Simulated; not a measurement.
**47Ti nuclear quadrupole resonance in Ti3H3Au**

Cell: a computed structure from the Materials Project (it need not be an observed phase), taken as it stands.

Space group Pm-3n (No. 223); a = 5.2741 Å.

| site | Wyckoff | site symmetry | x | y | z |
| --- | --- | --- | --- | --- | --- |
| Ti | 6c | -4m.2 | 0.0000 | 0.5000 | 0.7500 |
| H | 6d | -4m.2 | 0.5000 | 0.0000 | 0.7500 |
| Au | 2a | m-3. | 0.5000 | 0.5000 | 0.5000 |

One atom of each set is listed.

The numbers come from a DFT calculation (r2SCAN, plane waves and PAW, scalar-relativistic, 500 eV cutoff, Γ-centred 6×6×6 k-points, Fermi–Dirac smearing 0.05 eV).

47Ti: I = 5/2, Q = 302.0 mb (year-2017 value). Static lattice, zero field.

Question: The simulated lines lie at 5.40, 10.8 MHz. What are |C_Q|, η and |V_zz| at Ti?

Answer: For I = 5/2 and η = 0 the lines are 3|C_Q|/20 and twice that; η pulls their ratio below 2. Here |C_Q| = 36.0 MHz, η = 0.00 and |V_zz| = 4.93 × 10²¹ V/m². The calculation gives V_zz negative; the lines don't show the sign. The site has 4 H at 1.86 Å.

An axis of threefold or higher order runs through Ti, so V_zz lies along it and η is zero.

The run finds no gap above 0.1 eV (a metal, or nearly one), so the gradients can move by 10 % or more with the k-mesh.

Hardware: 1 thread of Intel Xeon Platinum 8488C (Sapphire Rapids) (x86_64; 16 cores open to the job, memory cap 2.5 GiB, no GPU), a shared host with a load of 0.6 a core. Wall time 29 s, CPU time 29 s, peak memory 0.89 GiB.
